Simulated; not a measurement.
**Structure search for WI₆**

Level of theory: DFT PBE, scalar-relativistic, plane waves, PAW. Settings: cutoff 420 eV, Γ-centred meshes spaced at most about 0.3 Å⁻¹, and about 0.25 Å⁻¹ or finer for metals (2π included), Gaussian smearing. No spin polarisation.

Energies over the elements count from the elements' standard structures at the same level, with no fitted energy shifts.

All energies are static (0 K, no zero-point motion). The comparison covers the computed candidates alone. No dispersion correction is applied, so the spacing and binding between layers, chains or molecules are poorly described (Fm-3m, P6/mmm, Pm-3m), and this can change margins and order among such cells. Spin–orbit coupling, which can matter for I and W, is left out. Kohn–Sham gaps at this level usually fall short of measured ones. The missing spin–orbit coupling can work the other way here. The reference form of I is held partly by dispersion forces, which this level lacks.

Invented guesses were relaxed alike, and ends that match in structure were merged. ΔE counts from the first row. Coordination counts I atoms around W (those within 1.25 times the shortest such distance or 1.15 times the sum of covalent radii; the shortest distance is added where it is long for a bond). The ends were matched against large subsets of the Crystallography Open Database and the Materials Project, so a missing match doesn't prove that a structure is unreported.

| # | reached from | type and space group | atoms | Å³/atom | coordination | ΔE (meV/atom) | gap on mesh (eV) | in databases |
| --- | --- | --- | --- | --- | --- | --- | --- | --- |
| 1 | ordered vacancies on the cation sites of rhenium trioxide | Fm-3m (No. 225) | 7 | 55.3 | W 6 | 0 | 0.18 | no match |
| 2 | SmC6 type (P6/mmm) | P6/mmm (No. 191) | 7 | 43.8 | W 12 from 3.9 Å | 1129 | 0.00 | no match |
| 3 | NdB6 type (Pm-3m) | Pm-3m (No. 221) | 7 | 92.2 | W 24 from 6.3 Å | 1759 | 0.00 | no match |

The lowest: Space group Fm-3m (No. 225), cubic, a = 11.569 Å. W has 6 I at 2.71 Å; around I lies 1 W at 2.71 Å. Its energy over the elements is −0.012 eV/atom. The formation energy is too near zero to say whether this cell lies below the elements. An observed structure of this formula, if there is one, may be missing.

```yaml
crystal:
  lattice:
    - [0.00000, 5.78444, 5.78444]
    - [5.78444, 0.00000, 5.78444]
    - [5.78444, 5.78444, 0.00000]
  atoms:
    - { symbol: W, position: [0.00000, 0.00000, 0.00000] }
    - { symbol: I, position: [0.76565, 0.23435, 0.23435] }
    - { symbol: I, position: [0.23435, 0.76565, 0.76565] }
    - { symbol: I, position: [0.23435, 0.76565, 0.23435] }
    - { symbol: I, position: [0.76565, 0.23435, 0.76565] }
    - { symbol: I, position: [0.23435, 0.23435, 0.76565] }
    - { symbol: I, position: [0.76565, 0.76565, 0.23435] }
```

The second: Space group P6/mmm (No. 191), hexagonal, a = 10.886 Å, c = 2.986 Å. Around W lie 2 W at 2.99 Å and 12 I at 3.89 Å; around I lie 2 I at 2.99 Å, 3 I at 3.59–3.71 Å and 2 W at 3.89 Å. Counting I atoms around W, the first has W 6 and the second has W 12 from 3.9 Å. The second holds I–I chains (shortest 2.99 Å); in the first the shortest I–I distance is 3.83 Å. Cells relaxed within their symmetry can be saddle points. Some types were kept out of the candidates beforehand, so the set may lack a known form.
